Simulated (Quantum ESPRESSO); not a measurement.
```
CELL_PARAMETERS angstrom
      2.02113     1.16690     6.72590
     -2.02113     1.16690     6.72590
      0.00000    -2.33380     6.72590
ATOMIC_POSITIONS crystal
  La 0.74190 0.74190 0.74190
  La 0.25810 0.25810 0.25810
  O  0.62271 0.62271 0.62271
  O  0.37729 0.37729 0.37729
  F  0.87066 0.87066 0.87066
  F  0.12934 0.12934 0.12934
```
The geometry is a computed Materials Project entry, not a measured one. It is LaOF in R-3m; whether this form has been observed was not checked. Stability against distortions was not tested. The run has no spin polarisation.

A lattice sum over point charges, one formal value an element (La +3, O -2, F -1), with no Sternheimer factor, costs far less than a self-consistent run. Taken along the main axis of each site's self-consistent tensor, it gives:

```json
[
 {"site": "La (atoms 1, 2)", "V along that axis, point charges (a.u.)": "0.002"},
 {"site": "O (atoms 3, 4)", "V along that axis, point charges (a.u.)": "-0.008"},
 {"site": "F (atoms 5, 6)", "V along that axis, point charges (a.u.)": "0.008"}
]
```

Problem. How do the values of the PAW reconstruction of the field gradient on a scalar-relativistic PBE ground state (a modified build of Quantum ESPRESSO, JTH datasets) compare?

Solution. 
```json
[
 {"site": "La", "Vzz, PAW (a.u.)": "0.141", "PAW over point charges": "–"},
 {"site": "O", "Vzz, PAW (a.u.)": "-0.039", "PAW over point charges": "4.9"},
 {"site": "F", "Vzz, PAW (a.u.)": "0.078", "PAW over point charges": "10"}
]
```
  Cores are frozen. Against all-electron runs on small test molecules, this scheme's |Vzz| missed by −2 to +6 % on O, −6 to +4 % (−29 % in KF) on F. La had no test against all-electron runs. Spin–orbit coupling is left out, a limit on La.
